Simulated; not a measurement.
With r²SCAN+D4 (plane waves, PAW), WS2 in the hexagonal phase (P-6m2; W on 1a, S on 2h) relaxes to a = 3.170 Å, c = 6.891 Å. W has 6 nearest neighbours from 2.41 Å (trigonal prismatic); S has 3 nearest neighbours from 2.41 Å (trigonal pyramidal). Against the elements it lies at -0.90 eV/atom, with no fitted shifts.

It is gapped at this level: 1.56 eV (indirect). The valence maximum lies at A and the conduction minimum on the K–Γ line, 49 % of the way from K (6 equivalent valleys). Electrons at the band edge weigh 0.62, 0.68, 0.68 mₑ (principal values). The hole mass is 0.63, 1.1, 1.1 mₑ (principal values).

The first step of the workflow began from a Materials Project structure, measured or hypothetical; the Crystallography Open Database copy checked does not list it. It is not the phase usual at ambient conditions (space group No. 194). The cell keeps a stress of up to 0.2 GPa. The r²SCAN+D4 relaxation kept the symmetry of its start; whether a distortion lowers the energy is not shown. No spin polarisation was allowed. The references are the lowest solids computed at this level, not always the standard phases. Spin–orbit coupling is left out wherever it is not named.

Potentials: the later of the program's two PAW sets.
